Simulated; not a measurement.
Energy landscape of In

36 relaxations of In ended in 21 distinct structures; the lowest 14 are listed. These are r2SCAN (plane waves to 500 eV, PAW, scalar-relativistic) values and carry that method's errors.

| # | space group | Pearson | type | E − E(lowest) (eV/atom) | V (Å³/atom) | coordination | runs ending here |
|---|---|---|---|---|---|---|---|
| 1 | P2₁2₁2 (nearly P4₂2₁2) | oP8 | – | 0.00 | 29.45 | – | 1 |
| 2 | C2/m | mS2 | – | 0.00 | 26.85 | – | 1 |
| 3 | I4/mmm | tI2 | – | 0.01 | 26.28 | – | 6 |
| 4 | C2/m | mS2 | – | 0.01 | 27.06 | – | 1 |
| 5 | R-3m | hR1 | – | 0.01 | 27.11 | – | 1 |
| 6 | I4/mmm | tI4 | – | 0.01 | 27.31 | – | 2 |
| 7 | P6₃/mmc | hP4 | AFLOW prototype A_hP4_194_ac (A3', as in La) | 0.01 | 26.32 | – | 1 |
| 8 | Immm | oI4 | – | 0.02 | 30.58 | – | 1 |
| 9 | P6₃/mmc | hP2 | hcp (Mg type) | 0.02 | 26.43 | In 12 (anticuboctahedral) | 4 |
| 10 | I4/mmm | tI2 | AFLOW prototype A_tI2_139_a (A_a) | 0.03 | 26.61 | – | 1 |
| 11 | R-3m | hR1 | AFLOW prototype A_hR1_166_a (A_i) | 0.03 | 27.71 | – | 1 |
| 12 | Im-3m | cI2 | bcc (W type) | 0.03 | 26.66 | In 8 (cubic)+6 | 3 |
| 13 | P6/mmm | hP3 | – | 0.03 | 26.78 | – | 2 |
| 14 | P6₃/mmc | hP2 | – | 0.03 | 29.92 | – | 2 |

Coordination numbers (neighbours up to the widest gap in distance over summed covalent radii, below 1.35; n+m marks a second, longer set). All are gapless at this level. P2₁2₁2 (nearly P4₂2₁2), oP8 is the lowest among the structures calculated here, level within the accuracy with C2/m, mS2; I4/mmm, tI2; C2/m, mS2.

```cif
data_In8
_chemical_formula_sum 'In8'
_space_group_name_H-M_alt 'P21212'
_space_group_IT_number 18
_space_group_name_Hall 'P 2 2ab'
_cell_length_a 5.16024
_cell_length_b 5.18164
_cell_length_c 8.80982
_cell_angle_alpha 90.000
_cell_angle_beta 90.000
_cell_angle_gamma 90.000
loop_
_atom_site_label
_atom_site_type_symbol
_atom_site_symmetry_multiplicity
_atom_site_Wyckoff_symbol
_atom_site_fract_x
_atom_site_fract_y
_atom_site_fract_z
_atom_site_occupancy
In1 In 4 c 0.17412 0.74448 0.09083 1
In2 In 4 c 0.24399 0.32439 0.59120 1
```

Probably no minimum, since a slightly shaken restart fell lower: Im-3m, cI2, bcc (W type) (by 0.02 eV/atom, to I4/mmm); P6/mmm, hP3 (by 0.03 eV/atom, to C2/m). 1 run with a doubtful electronic state, a coarser numerical grid, an end not at rest or a source that can't be used is left out. Each run could gain symmetry but not lose that of its start, so entries can be saddle points. All of these are generated cells (placed on structure types, drawn at random, substituted or restacked). Real indium is body-centred tetragonal (I4/mmm, tI2), the structure of row 3; P2₁2₁2, oP8 is a hypothetical cell. Energies are at zero temperature and pressure, without zero-point motion. Each cell has its own k-point mesh; energy differences are given only to the digits this allows. No spin polarisation in the result.
